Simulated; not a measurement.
The relaxed structure here is a generated cell of ZrGe: the first start was made by placing the elements on the sites of a structure type, and the end was not matched to a known phase here, so it may be hypothetical.

A relaxed structure of ZrGe. Method: r2SCAN (plane waves to 500 eV, PAW, scalar-relativistic).

```
CELL_PARAMETERS angstrom
      0.00000     2.73545     2.73545
      2.73545     0.00000     2.73545
      2.73545     2.73545     0.00000
ATOMIC_POSITIONS crystal
  Zr 0.00000 0.00000 0.00000
  Ge 0.50000 0.50000 0.50000
```

Question: Determine the symmetry and give the standard cell with its independent sites.

Answer: Space group Fm-3m (No. 225); a = b = c = 5.4709 Å, α = β = γ = 90.00°

```json
[
 {"atom": "Zr", "site": "4a", "symmetry": "m-3m", "x": "0.0000", "y": "0.0000", "z": "0.0000"},
 {"atom": "Ge", "site": "4b", "symmetry": "m-3m", "x": "0.5000", "y": "0.5000", "z": "0.5000"}
]
```

This is the rock salt type.

Question: Give the shortest distances between elements (the closest pairs, up to four, under 3.6 Å).

Answer: Ge–Zr 2.74 Å.

| Item | Value |
|---|---|
| Volume per atom | 20.47 Å³ |
| Band gap | no gap (metallic) |
| Density of states at the Fermi level | about 0.22 states/eV/atom (0.05 eV Fermi–Dirac broadening, 15×15×15 k-mesh) |

No spin polarisation in the result.

The run could not lose the symmetry of its start, so the end can be a saddle point.
